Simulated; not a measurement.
NiH$_{2}$O$_{2}$:
```yaml
crystal:
  lattice:
    - [3.07379, 0.00000, 0.00000]
    - [-1.53689, 2.66198, 0.00000]
    - [0.00000, 0.00000, 8.44720]
  atoms:
    - { symbol: Ni, position: [0.00000, 0.00000, 0.00000] }
    - { symbol: H, position: [0.33333, 0.66667, 0.26833] }
    - { symbol: H, position: [0.66667, 0.33333, 0.23167] }
    - { symbol: O, position: [0.33333, 0.66667, 0.38479] }
    - { symbol: O, position: [0.66667, 0.33333, 0.11521] }
    - { symbol: Ni, position: [0.00000, 0.00000, 0.50000] }
    - { symbol: H, position: [0.33333, 0.66667, 0.76833] }
    - { symbol: H, position: [0.66667, 0.33333, 0.73167] }
    - { symbol: O, position: [0.33333, 0.66667, 0.88479] }
    - { symbol: O, position: [0.66667, 0.33333, 0.61521] }
```

Relaxed with LDA. The run started spin-polarised and ended antiferromagnetic, with ferromagnetic Ni layers alternating along c. Special points in fractions of this cell's reciprocal vectors: Γ (0.000, 0.000, 0.000); M (0.500, 0.000, 0.000); K (0.333, 0.333, 0.000); A (0.000, 0.000, 0.500); L (0.500, 0.000, 0.500); H (0.333, 0.333, 0.500).

Q: List the band energies nearest the valence-band maximum at these points for the unnamed program at the LDA level (PAW).

A: In eV from the valence-band maximum; about four levels below and three above (degenerate sets whole), none deeper than 8.9 eV; points with the same levels are listed once.

| k | below | above |
|---|---|---|
| Γ ↑ | -0.89 -0.89 -0.76 -0.01 -0.01 | 1.66 1.66 2.22 |
| M ↑ | -1.02 -0.53 -0.49 -0.16 | 1.00 1.58 6.32 |
| K ↑ | -0.81 -0.81 -0.49 -0.49 | 1.15 1.15 7.73 7.73 |
| A ↑ | -0.89 -0.89 -0.76 0.00 0.00 | 1.65 1.65 3.08 |
| L ↑ | -1.01 -0.53 -0.49 -0.15 | 1.02 1.56 6.18 |
| H ↑ | -0.82 -0.82 -0.47 -0.47 | 1.10 1.10 7.72 7.72 |

Space group P-3m1. The first step of the workflow began from a Materials Project structure, measured or hypothetical; the Crystallography Open Database copy checked does not list it. Its standing as an ambient phase is unchecked. The LDA relaxation kept the symmetry of its start, as lowered by the spin order; whether a distortion lowers the energy is not shown. The final state is antiferromagnetic, chosen from 5 collinear starts compared on coarse meshes (ties went to the first, and starts can fall back to one state), not a proven ground state. No Hubbard U is applied. A crystal of weakly bound layers computed without a dispersion correction: the cell and the soft elastic constants depend strongly on that. Point labels and valley counts follow the cell and symmetry of the run, lower than the named group.

Potentials: the later of the program's two PAW sets.
